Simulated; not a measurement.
SnC:
```
CELL_PARAMETERS angstrom
      3.05650     0.00000     0.00000
      0.00000     3.05650     0.00000
      0.00000     0.00000     3.05650
ATOMIC_POSITIONS crystal
  Sn 0.00000 0.00000 0.00000
  C  0.50000 0.50000 0.50000
```

Relaxed with PBEsol. Special points in fractions of this cell's reciprocal vectors: Γ (0.000, 0.000, 0.000); X (0.000, 0.500, 0.000); M (0.500, 0.500, 0.000); R (0.500, 0.500, 0.500).

**Question.** List the band energies nearest the Fermi level at these points for PBEsol with spin–orbit coupling (plane waves, PAW).

**Answer.** In eV from the Fermi level; about four levels below and three above (degenerate sets whole), none deeper than 8.9 eV; … stands for higher levels left out; points with the same levels are listed once.

```json
[
 {"k": "Γ", "below": "-0.88 -0.88 -0.88 -0.88", "above": "7.16 7.16 7.16 7.16"},
 {"k": "X", "below": "–", "above": "0.82 0.82 0.84 0.84"},
 {"k": "M", "below": "-5.64 -5.64 -5.03 -5.03", "above": "1.15 1.15 6.16 6.16"},
 {"k": "R", "below": "-0.43 -0.43 -0.43 -0.43", "above": "…"}
]
```

Space group Pm-3m (CsCl type). A made-up cell: these elements were put on the sites of a structure type; neither database checked (COD, Materials Project) lists it. Its standing as an ambient phase is unchecked. The PBEsol relaxation kept the symmetry of its start. At this level the phase is dynamically unstable (imaginary phonons).

Potentials: the earlier of the program's two PAW sets. The files were generated under PBE; for other functionals the program regenerates the frozen cores, and for LDA and PBEsol the local potential too.
